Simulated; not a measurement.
SiHCl3 on a (100) slab of ZnS (P6_3mc (No. 186)), 4 planes, outer planes ZnS (top) and ZnS (bottom), 1 a cell of 47.3 Å², relaxed and still whole (its atoms last):

```
CELL_PARAMETERS angstrom
7.58789 0.00000 0.00000
0.00000 6.23549 0.00000
0.00000 0.00000 25.38487
ATOMIC_POSITIONS crystal
Zn 0.50000 0.99439 0.31515
Zn 0.00000 0.99439 0.31515
S 0.50000 0.62061 0.31515
S 0.00000 0.62061 0.31515
Zn 0.75000 0.49439 0.35829
Zn 0.25000 0.49439 0.35829
S 0.75000 0.12061 0.35829
S 0.25000 0.12061 0.35829
Zn 0.74970 0.99013 0.44809
Zn 0.24984 0.98899 0.44822
S 0.74970 0.61344 0.44751
S 0.24975 0.61224 0.44685
Zn 0.99937 0.44087 0.47232
Zn 0.50007 0.44048 0.47228
S 0.99969 0.09453 0.49265
S 0.49985 0.09433 0.49278
Cl 0.02847 0.61269 0.58327
Si 0.24830 0.43791 0.60393
Cl 0.46855 0.61264 0.58385
Cl 0.24660 0.39225 0.68348
H 0.24837 0.23172 0.57560
```

These are results of DFT PBE+D3(BJ), scalar-relativistic, plane waves, PAW, not measurements. Plane waves to 420 eV, a k mesh through Γ of 2×3×1 on the computed 21-atom cell and Gaussian smearing (0.05 eV); no spin polarisation. A dipole correction removes the field between periodic images along c.

It binds with 0.60 eV a molecule against the clean slab and the free molecule (no zero-point or thermal terms); its shortest contact is H–S 2.95 Å. Take first-order desorption with no barrier to adsorption, no reaction on the face and an assumed prefactor of 10^13 s⁻¹.

Task: How long does a molecule stay at 573 K?

Result: τ = ν⁻¹·exp(E/k_BT) with k_BT = 0.0494 eV: E/k_BT = 12.2, so τ ≈ 2×10^-8 s. At about one hit a site a second (10⁻⁶ mbar) the coverage is near τ × 1 s⁻¹, so a layer needs roughly 5×10^1 mbar.

Task: Where does its peak lie in a desorption experiment heated at 5 K/s?

Result: The peak obeys E/(k_B·T_p²) = (ν/β)·exp(−E/k_BT_p). Solving gives T_p ≈ 229 K (E/k_BT_p = 30.3). An error of 0.1 eV in E moves it by about 38 K, and larger molecules have larger prefactors, which lowers it.

Task: Is this physisorption or chemisorption?

Result: The tightest contact, Cl–Zn 3.02 Å, is 1.35 times the sum of covalent radii, and deformation and lateral interaction add up to -0.04 eV; about 0.05 e cross the plane between them. It lies between the two: closer or more distorted than a van der Waals contact, longer than a covalent bond.

The clean reference is an ideal cut relaxed in this small cell. Real faces with dangling bonds reconstruct or are passivated, and a lower clean face would weaken the binding, shorten τ and lower T_p.

The molecule may also break up before it leaves, which wasn't tried.

Wall times, where recorded: PBE+D3(BJ) single point (3 runs, 5 to 21 atoms), 3 to 21 s each; PBE+D3(BJ) cell relaxation (4 atoms), 30 s; PBE+D3(BJ) relaxation (5 runs, 5 to 21 atoms), 15 s to 21 min each. They ran on 4 threads of various Arm Neoverse and Intel Xeon processors. Launch command of the longest: `dft run input.yaml --threads 4 --pin off --max-ram 10240MiB --backend cpu --events-out ev --progress --plain --runs-dir out`. This isn't a like-for-like benchmark. The hosts were shared, so the times are rough. The program was a development build.
